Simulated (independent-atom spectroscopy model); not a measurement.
X-ray reflectivity of NiO / TaN / AlN / Al₂O₃

Simulated: specular X-ray reflectivity by Parratt recursion with Névot-Croce roughness and Henke factors; no beam divergence or background; θ is the grazing angle of incidence, not 2θ. Photon energy 8047.8 eV; layers from the top.

```
layer  density (g/cm³)  thickness (nm)  roughness of its top (nm)
  NiO             6.28            12.9                       0.58
  TaN            14.23            3.16                       0.58
  AlN             2.92            21.2                       0.97
Al₂O₃             3.95       substrate                       0.57
```

(θ (°), log₁₀ R): (0.080, 0.00), (0.110, -0.01), (0.140, -0.01), (0.170, -0.01), (0.200, -0.01), (0.230, -0.01), (0.260, -0.02), (0.290, -0.03), (0.320, -0.05), (0.350, -0.12), (0.380, -0.28), (0.410, -0.76), (0.440, -1.22), (0.470, -0.89), (0.500, -0.82), (0.530, -0.84), (0.560, -0.95), (0.590, -1.20), (0.620, -1.62), (0.650, -1.99), (0.680, -1.91), (0.710, -1.71), (0.740, -1.58), (0.770, -1.57), (0.800, -1.71), (0.830, -1.96), (0.860, -2.30), (0.890, -2.67), (0.920, -2.94), (0.950, -2.78), (0.980, -2.58), (1.010, -2.54), (1.040, -2.60), (1.070, -2.67), (1.100, -2.76), (1.130, -2.99), (1.160, -3.47), (1.190, -4.46), (1.220, -5.44), (1.250, -4.62), (1.280, -4.04), (1.310, -3.69), (1.340, -3.62), (1.370, -3.75), (1.400, -3.88), (1.430, -3.84), (1.460, -3.87), (1.490, -4.12), (1.520, -4.54), (1.550, -4.80), (1.580, -5.09), (1.610, -6.45), (1.640, -4.93), (1.670, -4.47), (1.700, -4.38), (1.730, -4.40), (1.760, -4.38), (1.790, -4.35), (1.820, -4.48), (1.850, -4.82)

The reflectivity stays below one half from 0.41° on. Away from its ends the grid shows 7 minima deeper than 0.02 in log₁₀ R, and log₁₀ R is -4.8 at 1.85°. Above the critical angle this step would barely resolve the fastest fringes.
